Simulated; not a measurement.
A plane-wave DFT run (scalar-relativistic PAW potentials unless the input names others): input and command.

```yaml
crystal:
  lattice:
    - [-2.6129454175, -4.5257542204, 0.0]
    - [-2.6129454174, 4.5257542204, 0.0]
    - [0.0, 0.0, -5.8452939249]
  atoms:
    - { symbol: Ta, position: [0.640714056, 0.3501238255, 0.2355703808] }
    - { symbol: Ta, position: [0.640714056, 0.3501238255, 0.7644296192] }
    - { symbol: Ta, position: [0.3844311094, 0.7402556553, 0.2353049831] }
    - { symbol: Ta, position: [0.3844311094, 0.7402556553, 0.7646950169] }
    - { symbol: Ta, position: [0.9461596646, -0.219159998, 0.5] }
    - { symbol: Ta, position: [0.9767598194, 0.0294107256, 0.0] }
    - { symbol: Bi, position: [1.0503451064, 0.2940210669, 0.5] }
    - { symbol: "N", position: [0.6001265202, 0.6238657615, 0.0] }
    - { symbol: "N", position: [0.4193444323, 0.0308978823, 0.5] }
    - { symbol: "N", position: [0.354102204, 0.0263434914, 0.0] }
    - { symbol: "N", position: [-0.0046333141, 0.4263568723, 0.0] }
basis:
  ecutwfc: 420
  xc_grid: 2
kpoints:
  mp_grid: { grid: [5, 5, 4], shift: [0.0, 0.0, 0.5] }
hamiltonian:
  xc: pbe
scf:
  occupations: { method: gaussian, width: 0.1 }
  max_iter: 80
output:
  forces: true
  eigenvalues: true
total_charge: 0.5
```

```bash
dft run input.yaml --threads 4 --pin off --max-ram 10240MiB --backend cpu --events-out ev --progress --plain --runs-dir out
```

Abridged log:
```
Basis set: ecut = 420 eV, 2629 PW (Γ), exchange–correlation on 72×72×80 points (8 copies of the dense FFT grid, shifted against one another)
Bands: 68, of which v1, the nominal top of the filled ones, is band 56 counted from 1 (55 counted from 0)
Symmetry: 2 space group operations
k-points: 26 of 100 (time reversal used)
SCF iter   1: F=—  HF=-73536.758498 eV  |F-HF|=—  |Δ(HF+E_count)|=         —  Δρ=1.29e-2  dr2=2.64e-1  ethr=1.77e-3  ⟨swp⟩=6.0  Hψ=7150  notcnv=0
SCF iter   2: F=—  HF=-73536.709326 eV  |F-HF|=—  |Δ(HF+E_count)|=   4.92e-2  Δρ=6.72e-3  dr2=6.75e-2  ethr=2.35e-4  ⟨swp⟩=2.1  Hψ=2808  notcnv=0
SCF iter   3: F=—  HF=-73536.693050 eV  |F-HF|=—  |Δ(HF+E_count)|=   1.63e-2  Δρ=2.15e-3  dr2=1.11e-2  ethr=6.00e-5  ⟨swp⟩=2.0  Hψ=2482  notcnv=0
SCF iter   4: F=—  HF=-73536.690589 eV  |F-HF|=—  |Δ(HF+E_count)|=   2.46e-3  Δρ=5.77e-4  dr2=5.92e-4  ethr=9.84e-6  ⟨swp⟩=2.0  Hψ=2225  notcnv=0
SCF iter   5: F=—  HF=-73536.690488 eV  |F-HF|=—  |Δ(HF+E_count)|=   1.01e-4  Δρ=2.13e-4  dr2=7.62e-5  ethr=5.26e-7  ⟨swp⟩=2.0  Hψ=2289  notcnv=0
SCF iter   6: F=—  HF=-73536.690439 eV  |F-HF|=—  |Δ(HF+E_count)|=   4.84e-5  Δρ=8.01e-5  dr2=1.04e-5  ethr=6.77e-8  ⟨swp⟩=2.0  Hψ=2366  notcnv=0  defer=11
SCF iter   7: F=—  HF=-73536.690438 eV  |F-HF|=—  |Δ(HF+E_count)|=   1.42e-6  Δρ=2.18e-5  dr2=8.34e-7  ethr=9.29e-9  ⟨swp⟩=2.0  Hψ=2344  notcnv=0  defer=11
SCF iter   8: F=—  HF=-73536.690438 eV  |F-HF|=—  |Δ(HF+E_count)|=   8.02e-8  Δρ=7.18e-6  dr2=1.01e-7  ethr=7.41e-10  ⟨swp⟩=2.0  Hψ=2367  notcnv=0  defer=18
SCF iter   9: F=-73536.690438 eV  HF=-73536.690438 eV  |F-HF|=9.71e-9  |Δ(HF+E_count)|=   1.48e-8  Δρ=2.32e-6  dr2=1.32e-8  ethr=8.89e-11  ⟨swp⟩=10.7  Hψ=6983  notcnv=0
SCF 1 converged in 9 iterations: F = -73536.690438 eV  dr2 = 1.32e-8
SCF converged after 9 iterations
Free energy (F): -73536.690438 eV
Harris-Foulkes:  -73536.690438 eV  (|F-HF|=9.71e-9)
Internal energy: -73536.662928 eV  (E = F + TS)
E sigma→0 (E₀):  -73536.676683 eV
Entropy (-TS):   -0.027510 eV (-2.501 meV/atom)
Fermi energy:    20.680728 eV
--- Forces (eV/Å), atoms counted from 1 ---
  atom   1  Ta     0.11405917     0.14804746     0.09597176
  atom   2  Ta     0.11405917     0.14804746    -0.09597176
  atom   3  Ta     0.11628948     0.06954256     0.04730348
  atom   4  Ta     0.11628948     0.06954256    -0.04730348
  atom   5  Ta    -0.25864774    -0.12720304     0.00000000
  atom   6  Ta    -0.10931032     0.00243108     0.00000000
  atom   7  Bi     0.03828887    -0.10110544     0.00000000
  atom   8  N      0.00933482     0.00817972     0.00000000
  atom   9  N      0.04037254    -0.02711992     0.00000000
  atom  10  N     -0.20946858    -0.18016563     0.00000000
  atom  11  N      0.02869757    -0.01019051     0.00000000
```

Question: What should be changed?

Answer: The fault is a charge that the system can't hold (total_charge: not typed → 0.5, the first being the value of the sound run). Setting it back cures it. The run converged all the same, with a total energy on another zero, largest force 0.288 eV/Å, no gap on the mesh, so convergence alone doesn't show that an input is right. A reference run on usual settings, whose relaxation ended at this geometry, converged, and the end of its own relaxation has largest force 0.019 eV/Å, no gap on the mesh.

The run took 4.1 s on 4 threads of Intel(R) Xeon(R) 6975P-C (Granite Rapids), with other jobs on the host, peak memory 0.59 GiB.